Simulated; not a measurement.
Computed with DFT PBE, scalar-relativistic, plane waves, PAW. Settings: cutoff 420 eV, Γ-centred meshes spaced at most about 0.3 Å⁻¹ (2π included), Gaussian smearing. No spin polarisation.

Temperature and zero-point effects are left out.

Two relaxed structures of Te8Mo3W:

A.

```cif
data_structure
_symmetry_space_group_name_H-M 'P-6m2'
_symmetry_Int_Tables_number 187
_cell_length_a 3.5562
_cell_length_b 3.5562
_cell_length_c 35.0609
_cell_angle_alpha 90.000
_cell_angle_beta 90.000
_cell_angle_gamma 120.000
_cell_volume 383.99
loop_
_atom_site_label
_atom_site_type_symbol
_atom_site_symmetry_multiplicity
_atom_site_Wyckoff_symbol
_atom_site_fract_x
_atom_site_fract_y
_atom_site_fract_z
_atom_site_occupancy
Te1 Te 2 h 0.33333 0.66667 0.94824 1
Te2 Te 2 h 0.33333 0.66667 0.19867 1
Te3 Te 2 h 0.33333 0.66667 0.44844 1
Te4 Te 2 h 0.33333 0.66667 0.69822 1
Mo1 Mo 2 g 0.00000 0.00000 0.74978 1
Mo2 Mo 1 b 0.00000 0.00000 0.50000 1
W1 W 1 a 0.00000 0.00000 0.00000 1
```

B.

```cif
data_structure
_symmetry_space_group_name_H-M 'P-6m2'
_symmetry_Int_Tables_number 187
_cell_length_a 3.5574
_cell_length_b 3.5574
_cell_length_c 30.6330
_cell_angle_alpha 90.000
_cell_angle_beta 90.000
_cell_angle_gamma 120.000
_cell_volume 335.73
loop_
_atom_site_label
_atom_site_type_symbol
_atom_site_symmetry_multiplicity
_atom_site_Wyckoff_symbol
_atom_site_fract_x
_atom_site_fract_y
_atom_site_fract_z
_atom_site_occupancy
Te1 Te 2 g 0.00000 0.00000 0.69070 1
Te2 Te 2 g 0.00000 0.00000 0.19128 1
Te3 Te 2 h 0.33333 0.66667 0.94075 1
Te4 Te 2 h 0.33333 0.66667 0.44098 1
Mo1 Mo 1 b 0.00000 0.00000 0.50000 1
Mo2 Mo 2 h 0.33333 0.66667 0.74971 1
W1 W 1 a 0.00000 0.00000 0.00000 1
```

Problem. Which form is favoured at zero pressure, and by what margin per atom?

Solution. They are level within the accuracy (2 meV/atom apart, with B the lower in these runs). A has space group P-6m2 (No. 187), 32.0 Å³/atom and a gap of 0.88 eV on its mesh; B has Mo and W ordered on 2H molybdenite sites, space group P-6m2 (No. 187), 28.0 Å³/atom and a gap of 0.90 eV. In A, Te on its first site has 3 W at 2.74 Å; Mo on a site of symmetry 3m has 6 Te at 2.74 Å; W has 6 Te at 2.74 Å; 4 more sites not described. In B, Te on its first site is surrounded by 3 Mo at 2.74 Å; Mo on a site of symmetry -6m2 has 6 Te at 2.74 Å; around W lie 6 Te at 2.74 Å; 4 more sites not described. Both come from invented guesses. Shaken at random and relaxed again, A came back. Shaken at random and relaxed again, B came back. Checks on B: no imaginary mode on a 2×2×1 q mesh.

Weakly bound directions are ill-defined at this level, which has no dispersion term (P-6m2 at 32.0 Å³/atom, P-6m2 at 28.0 Å³/atom), and this can change margins and order among such cells. Spin–orbit coupling, which can matter for Te and W, is left out. Kohn–Sham gaps at this level usually fall short of measured ones. The missing spin–orbit coupling can work the other way here.
